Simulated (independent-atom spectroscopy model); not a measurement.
Nb₂PdS₅: microprobe k-ratios

Material: Nb₂PdS₅, density 4.851 g/cm³ (from a DFT-relaxed cell). Simulated microprobe data: single-scattering Monte Carlo (8000 tracks, Dirac elastic cross sections, Joy-Luo stopping), k-ratios against notional pure-element standards, absorption on the way out, no fluorescence or Coster-Kronig feeding. H to Be give no line.

Input settings:

```yaml
task: "epma"
elements: ["Nb", "Pd", "S"]
counts: [2, 1, 5]
density: 4.851   # g/cm^3
beam_energy: 10.0   # keV
take_off_angle: 40   # deg
```

Beam 10 keV at normal incidence, take-off angle 40°.

| line | mass share (%) | k-ratio | k / mass fraction | escaping fraction | mean depth (nm) |
| --- | --- | --- | --- | --- | --- |
| Nb Lα | 41.1 | 0.384 | 0.94 | 0.92 | 170 |
| Pd Lα | 23.5 | 0.187 | 0.80 | 0.84 | 160 |
| S Kα | 35.4 | 0.397 | 1.12 | 0.93 | 170 |

Run: 0.38 s of CPU time on 1 thread of Intel(R) Xeon(R) Processor @ 2.60GHz (shared host), peak memory 0.87 GiB. The time includes the standards where they had not yet been cached.
